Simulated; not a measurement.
# Calculated with an electronic-structure code: YBeO3, settings compared

The input file (plane waves):

```yaml
crystal:
  lattice:
    - [1.7250475, 2.92711245, 0.01701908]
    - [-3.42704319, -0.01331402, 3.96e-06]
    - [-1.288e-05, 0.06147181, 10.63470322]
  atoms:
    - { symbol: "Y", position: [0.967764, 0.015326, 0.016935] }
    - { symbol: "Y", position: [0.954705, 0.000484, 0.507706] }
    - { symbol: Be, position: [0.64512, 0.337175, 0.236955] }
    - { symbol: Be, position: [0.383996, 0.677934, 0.730402] }
    - { symbol: O, position: [0.989656, 0.998187, 0.266548] }
    - { symbol: O, position: [0.970772, 0.998802, 0.756159] }
    - { symbol: O, position: [0.687314, 0.374817, 0.068443] }
    - { symbol: O, position: [0.265528, 0.624835, 0.565027] }
    - { symbol: O, position: [0.675646, 0.355264, 0.427846] }
    - { symbol: O, position: [0.37957, 0.667892, 0.906735] }
kpoints:
  mp_grid: { grid: [6, 6, 2], shift: [0.0, 0.0, 0.5] }
magnetization:
  spin_polarized: false
scf:
  occupations: { method: fermi_dirac }
hamiltonian:
  pseudopotentials: { kind: paw }
  xc: r2scan
basis:
  ecutwfc: 500
output:
  forces: true
  stress: true
  eigenvalues: true
  write_density: true
  write_potential: true
  elf: true
  volumetric_format: npy
```

Launch command:

```bash
dft run input.yaml --threads 1 --pin off --max-ram 2560MiB --backend cpu --events-out ev --progress --plain --runs-dir out
```

Origin of the cell: a known structure type with other elements, at an estimated volume, so it need not be a known compound.

The smearing width isn't typed, so it takes its default of 0.1 eV.

Output of this run (shortened):

```
Pseudopotentials: kind: paw
Pseudopotential: Y, paw, valence charge 11, recommended cutoff 500 eV (meta_gga), Y.paw
Pseudopotential: Be, paw, valence charge 2, recommended cutoff 500 eV (meta_gga), Be.paw
Pseudopotential: O, paw, valence charge 6, recommended cutoff 500 eV (meta_gga), O.paw
Functional definition: r2SCAN
  exchange = r2scan_x(k0 = k0, k1 = k1, a1 = a1)
  correlation = r2scan_c
Crystal: 10 atoms, lattice volume = 106.432 Å³
Basis set: ecut = 500 eV, 2717 PW (Γ), exchange–correlation on 100×100×320 points (64 copies of the dense FFT grid, shifted against one another)
Bands: 41, of which v1, the nominal top of the filled ones, is band 31 counted from 1 (30 counted from 0)
Symmetry: 1 space group operations
[… 11 lines left out …]
Initial density: superposition of atomic densities (neutral atoms: chi_scale 0, normalization atom), corrected by the library's trained network
Functional: x = r2scan, c = r2scan; τ floored in thin density (d = 2e-4 eV/Å³)
SCF iter   1: F=—  HF=-11323.298962 eV  Δρ=2.71e-2  dr2=2.08e0  dr2_τ=5.53e-1  defer=31
SCF iter   2: F=—  HF=-11323.671024 eV  Δρ=1.13e-2  dr2=2.80e-1  dr2_τ=1.41e-2  defer=100
SCF iter   3: F=—  HF=-11323.673369 eV  Δρ=5.02e-3  dr2=5.31e-2  dr2_τ=4.99e-3  defer=100
SCF iter   4: F=—  HF=-11323.668608 eV  Δρ=3.04e-3  dr2=1.73e-2  dr2_τ=2.38e-4  defer=100
SCF iter   5: F=—  HF=-11323.667760 eV  Δρ=2.22e-3  dr2=8.19e-3  dr2_τ=1.82e-4  defer=100
[… 4 lines left out …]
SCF iter  10: F=—  HF=-11323.666548 eV  Δρ=5.29e-5  dr2=3.46e-6  dr2_τ=1.06e-7  defer=100
SCF iter  11: F=—  HF=-11323.666547 eV  Δρ=2.87e-5  dr2=1.42e-6  dr2_τ=2.77e-8  defer=100
SCF iter  12: F=—  HF=-11323.666547 eV  Δρ=1.31e-5  dr2=3.22e-7  dr2_τ=7.14e-9  defer=100
SCF iter  13: F=—  HF=-11323.666547 eV  Δρ=6.08e-6  dr2=1.02e-7  dr2_τ=1.18e-9
SCF iter  14: F=-11323.666547 eV  HF=-11323.666547 eV  Δρ=3.04e-6  dr2=1.21e-8  dr2_τ=1.16e-9
SCF 1 converged in 14 iterations: F = -11323.666547 eV  dr2 = 1.21e-8
SCF converged after 14 iterations
Free energy (F): -11323.666547 eV
Harris-Foulkes:  -11323.666547 eV  (|F-HF|=1.04e-8)
Internal energy: -11323.394074 eV  (E = F + TS)
E sigma→0 (E₀):  -11323.530310 eV
Entropy (-TS):   -0.272473 eV (-27.247 meV/atom)
Fermi energy:    7.507094 eV
--- Per-component energies (eV) ---
  E_band       = -218.000415
  E_kinetic    = 1730.460229
  E_local      = -3460.522775  (includes V_loc(G=0)·N_el)
  E_nonlocal   = 394.077646
  E_hartree    = 1254.691914
  E_xc         = -822.132144
  E_vxc        = -1135.688920  (∫ρ·V_xc dr)
  E_paw        = -6765.430409  (= ΣΔE_a)
  E_vpaw       = -323.918018  (= ΣTr[D̂ρ^β])
  E_aug_tail   = 0.006036  (compensation charges beyond the density's cutoff)
  E_vtau       = 68.201087  (kinetic-family band-sum trace: ∫τ·v_τ [+ j·A + Jᵃ·Aᵃ] dr)
  E_ewald      = -3654.020963
  E_core_change = -0.523606  (= ΣΔE_core)
  E_smearing   = -0.272473  (= −TS)
  Σ components = -11323.666547   (vs F -11323.666547, Δ=0.00e0)
--- Forces (eV/Å), atoms counted from 1 ---
  atom   1  Y      0.158178     3.386535    -2.833584
[… 4 lines left out …]
  atom   6  O      0.054201    -0.634615    -2.092054
  atom   7  O      0.888929    -2.103223     5.534276
  atom   8  O     -2.593564     2.317074     6.310255
  atom   9  O      0.289674    -2.062695    -3.530418
  atom  10  O     -0.947963    -1.215470    -2.310820
  max |Σ_I F_I| component: 4.61e-4 eV/Å
--- Stress (GPa, compression-positive) ---
       41.314357      -3.690764      -1.519714
       -3.690762      23.032069       3.033841
       -1.519712       3.033832      -1.584323
  P = ⅓ Tr σ = 20.9207 GPa (209.207 kbar)
```

The same input was run again with these changes:

1. `scf.eigensolver.kind` default → davidson
2. `hamiltonian.pseudopotentials` { kind: paw } → { kind: nc }
3. `scf.algorithm` default → direct_min
4. `hamiltonian.hubbard` default → { sites: [{ species: O, l: f, u_eff: 30.0 }] }; `scf.max_iter` default → 100

| run | end | SCF iterations | P (GPa) | max force component (eV/Å) | moment (μB) | ΔE(σ→0) (meV/atom) |
| --- | --- | --- | --- | --- | --- | --- |
| base | converged | 14 | 20.92 | 6.310 | – | 0 |
| 1 | converged | 13 | 20.92 | 6.310 | – | 0.00 |
| 2 | converged | 19 | 26.25 | 6.292 | – | – |
| 3 | converged | 10 | 20.92 | 6.310 | – | 0.00 |
| 4 | input refused | 0 | – | – | – | – |

Energies are compared only where functional, datasets, charge and starting cell are the same.

Caveats of the base run: no spin, though holes on the anions or broken bonds may carry moments; the given cell is far from equilibrium, with atoms too close or a volume far off; the k mesh is coarse if the cell is a metal.

Run 2: the cutoff lies below the datasets' advice.

The base run ran for 29 s of wall time on 1 CPU thread(s) of a shared host, from the program's own first density.
